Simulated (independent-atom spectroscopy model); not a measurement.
X-ray reflectivity of Ru / SiC

Simulated: specular X-ray reflectivity by Parratt recursion with Névot-Croce roughness and Henke factors; no beam divergence or background; θ is the grazing angle of incidence, not 2θ. Photon energy 8047.8 eV; layers from the top.

| layer | density (g/cm³) | thickness (nm) | roughness of its top (nm) |
| --- | --- | --- | --- |
| Ru | 10.75 | 2.18 | 0.73 |
| SiC | 3.21 | substrate | 0.64 |

(θ (°), log₁₀ R): (0.100, -0.02), (0.150, -0.03), (0.200, -0.04), (0.250, -0.08), (0.300, -0.54), (0.350, -0.77), (0.400, -0.95), (0.450, -1.11), (0.500, -1.25), (0.550, -1.38), (0.600, -1.50), (0.650, -1.63), (0.700, -1.75), (0.750, -1.86), (0.800, -1.98), (0.850, -2.10), (0.900, -2.22), (0.950, -2.34), (1.000, -2.47), (1.050, -2.60), (1.100, -2.73), (1.150, -2.86), (1.200, -3.00), (1.250, -3.14), (1.300, -3.28), (1.350, -3.44), (1.400, -3.59), (1.450, -3.76), (1.500, -3.93), (1.550, -4.11), (1.600, -4.30), (1.650, -4.50), (1.700, -4.72), (1.750, -4.95), (1.800, -5.21), (1.850, -5.49), (1.900, -5.82), (1.950, -6.21), (2.000, -6.72), (2.050, -7.40), (2.100, -7.56), (2.150, -7.14), (2.200, -6.88), (2.250, -6.74), (2.300, -6.66), (2.350, -6.63), (2.400, -6.64), (2.450, -6.66), (2.500, -6.70), (2.550, -6.76), (2.600, -6.83), (2.650, -6.92), (2.700, -7.01), (2.750, -7.11), (2.800, -7.22), (2.850, -7.34), (2.900, -7.46), (2.950, -7.59), (3.000, -7.73), (3.050, -7.87)

The reflectivity stays below one half from 0.3° on. Away from its ends the grid shows 1 minimum deeper than 0.02 in log₁₀ R, and log₁₀ R is -7.9 at 3.05°.
